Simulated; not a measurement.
VCl2O:
```yaml
crystal:
  lattice:
    - [-1.73317, 1.78632, 5.97757]
    - [1.73317, -1.78632, 5.97757]
    - [1.73317, 1.78632, -5.97757]
  atoms:
    - { symbol: V, position: [0.50000, 0.00000, 0.50000] }
    - { symbol: Cl, position: [0.63749, 0.63749, 0.00000] }
    - { symbol: Cl, position: [0.36251, 0.36251, 0.00000] }
    - { symbol: O, position: [0.00000, 0.00000, 0.00000] }
```

Relaxed with r²SCAN+D4. The run started spin-polarised and ended ferromagnetic.

Q: Map the spin density (μB/Å³) on the plane through (0.500, 0.000, 0.500) spanned by u = [1, 1, 0] and v = [0, 1, 1] in lattice vectors, from the unnamed program at the r²SCAN+D4 level (PAW).

A: x is the fraction of u, y of v (the angle between them is 90°; rows are the nearest grid lines); atoms in the plane: V at (0.00, 0.00), Cl at (0.14, 0.50), Cl at (0.86, 0.50), O at (0.50, 0.50).
```
y \ x   0.000   0.100   0.175  0.275  0.375   0.450   0.550  0.625  0.725   0.825   0.900   1.00
------  -----  ------  ------  -----  -----  ------  ------  -----  -----  ------  ------  -----
1.00     1.51   0.068   0.000  0.000  0.000   0.000   0.000  0.000  0.000   0.000   0.068   1.51
0.941    1.33   0.057   0.000  0.000  0.000   0.000   0.000  0.000  0.000   0.000   0.057   1.33
0.824   0.903   0.018  -0.003  0.000  0.000  -0.001  -0.001  0.000  0.000  -0.003   0.018  0.903
0.765   0.412   0.010  -0.004  0.000  0.000  -0.003  -0.003  0.000  0.000  -0.004   0.010  0.412
0.706   0.139   0.009  -0.005  0.000  0.000  -0.009  -0.009  0.000  0.000  -0.005   0.009  0.139
0.588   0.018   0.000   0.010  0.001  0.000  -0.035  -0.036  0.000  0.001   0.010   0.000  0.018
0.529   0.005  -0.012   0.028  0.001  0.000  -0.052  -0.052  0.000  0.001   0.028  -0.012  0.005
0.471   0.005  -0.012   0.028  0.001  0.000  -0.052  -0.052  0.000  0.001   0.028  -0.012  0.005
0.412   0.018   0.000   0.010  0.001  0.000  -0.036  -0.035  0.000  0.001   0.010   0.000  0.018
0.294   0.139   0.009  -0.005  0.000  0.000  -0.009  -0.009  0.000  0.000  -0.005   0.009  0.139
0.235   0.412   0.010  -0.004  0.000  0.000  -0.003  -0.003  0.000  0.000  -0.004   0.010  0.412
0.176   0.903   0.018  -0.003  0.000  0.000  -0.001  -0.001  0.000  0.000  -0.003   0.018  0.903
0.0588   1.33   0.057   0.000  0.000  0.000   0.000   0.000  0.000  0.000   0.000   0.057   1.33
0.000    1.51   0.068   0.000  0.000  0.000   0.000   0.000  0.000  0.000   0.000   0.068   1.51
```

The density is the valence pseudo-density with augmentation charge, so density and ELF within about 1 Å of a nucleus are not all-electron values.

Space group Immm. The workflow started from a Materials Project entry (that database holds measured and hypothetical structures alike); the Crystallography Open Database copy checked does not list it. Its standing as an ambient phase is unchecked. The r²SCAN+D4 relaxation kept the symmetry of its start; whether a distortion lowers the energy is not shown. The final state is ferromagnetic, chosen from 3 collinear starts compared on coarse meshes (ties went to the first, and starts can fall back to one state), not a proven ground state. Other orbital occupations within this spin state were not tried. No Hubbard U is applied.

Potentials: the later of the program's two PAW sets.
